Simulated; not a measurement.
A distorted cell of PbI2 (CdI2 type):

```xyz
6
Lattice="9.1186 0.0000 0.0000 -2.2796 3.9485 0.0000 0.0000 0.0000 6.9727" Properties=species:S:1:pos:R:3 pbc="T T T"
Pb     0.0000     0.0000     0.0000
Pb     4.5593     0.0000     0.0000
I      0.0000     2.6323     1.8890
I      4.5593     2.6323     1.8890
I      2.2796     1.3162     5.0836
I      6.9129     1.3901     5.1575
```

Method: PBE-D3(BJ) (plane waves to 420 eV, PAW, scalar-relativistic). k mesh 7×7×4 (Γ-centred), Fermi-Dirac smearing 0.05 eV. E stands for the smeared free energy. Stress and pressure are positive under compression. PbI2 was relaxed with its symmetry unable to fall. Spin-orbit coupling is left out, though I and Pb are heavy. The PAW data are the program's earlier set.

Problem. Predict the force on every atom, in eV/Å.

Solution. 
| atom | Fx | Fy | Fz |
|---|---|---|---|
| Pb1 | 0.097 | 0.097 | 0.196 |
| Pb2 | -0.034 | -0.018 | 0.027 |
| I3 | 0.076 | 0.070 | 0.028 |
| I4 | -0.003 | 0.004 | 0.027 |
| I5 | 0.030 | 0.019 | -0.001 |
| I6 | -0.166 | -0.172 | -0.277 |

Problem. In it atom 6 sits (0.074, 0.074, 0.074) Å away from its relaxed site. What is its energy relative to the relaxed cell?

Solution. 22.0 meV/cell.

(For displaced atoms, the force is minus the slope of the energy, and its curvature is a force constant, which sets phonon frequencies.)
